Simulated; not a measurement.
Mg (hcp (Mg type), P6_3/mmc) at seven volumes, LDA (plane waves, PAW), shape and atoms relaxed at each. One row is withheld.

```json
[
 {"V (Å³/atom)": "19.655", "P (GPa)": "4.53"},
 {"V (Å³/atom)": "20.303", "P (GPa)": "2.79"},
 {"V (Å³/atom)": "20.951", "P (GPa)": "?"},
 {"V (Å³/atom)": "21.599", "P (GPa)": "0.01"},
 {"V (Å³/atom)": "22.247", "P (GPa)": "-1.10"},
 {"V (Å³/atom)": "22.895", "P (GPa)": "-2.05"},
 {"V (Å³/atom)": "23.543", "P (GPa)": "-2.86"}
]
```

Task: Fit the shown pressures and predict the withheld one.

Result: P = (3/2)B₀(x^(7/2) − x^(5/2))[1 + (3/4)(B′ − 4)(x − 1)] with x = (V₀/V)^(2/3). Least squares on the six rows gives V₀ = 21.603 Å³/atom, B₀ = 39.6 GPa, B′ = 4.04. At V = 20.951, x = 1.0206 and P = 1.29 GPa. The run itself gave 1.29 GPa.

The LDA relaxation kept the symmetry of its start; of distortions, only those at the zone centre were tested.

Potentials: the earlier of the program's two PAW sets. The files were generated under PBE; for other functionals the program regenerates the frozen cores, and for LDA and PBEsol the local potential too.
